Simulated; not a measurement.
Each is relaxed and computed with PBEsol in a plane-wave PAW code. Which is the only one with a gap?
A. AlP, CsCl type
B. AlN, P4_2/mnm (Al on 4g, N on 4f)
C. AlV2C, P6_3/mmc (Al on 2c, V on 4f, C on 2a)
D. AlCrB, Cmcm (Al on 4c, B on 4c, Cr on 4c)

B, AlN, P4_2/mnm (Al on 4g, N on 4f). AlN: gap 3.75 eV; AlCrB: metal; AlV2C: metal; AlP: metal. Typed or built starts, not in the databases checked: AlN, P4_2/mnm (Al on 4g, N on 4f); AlCrB, Cmcm (Al on 4c, B on 4c, Cr on 4c); AlP, CsCl type. Not the usual ambient phase: AlN, P4_2/mnm (Al on 4g, N on 4f); AlP, CsCl type. Began spin-polarised and lost the moments: AlCrB, Cmcm (Al on 4c, B on 4c, Cr on 4c). Unstable at this level: AlP, CsCl type. All cells were relaxed under the symmetry of their starts (and spin orders); stability against distortions was not tested throughout. Rows with no word on spin ran without spin polarisation.

Potentials: the earlier of the program's two PAW sets. The files were generated under PBE; for other functionals the program regenerates the frozen cores, and for LDA and PBEsol the local potential too.
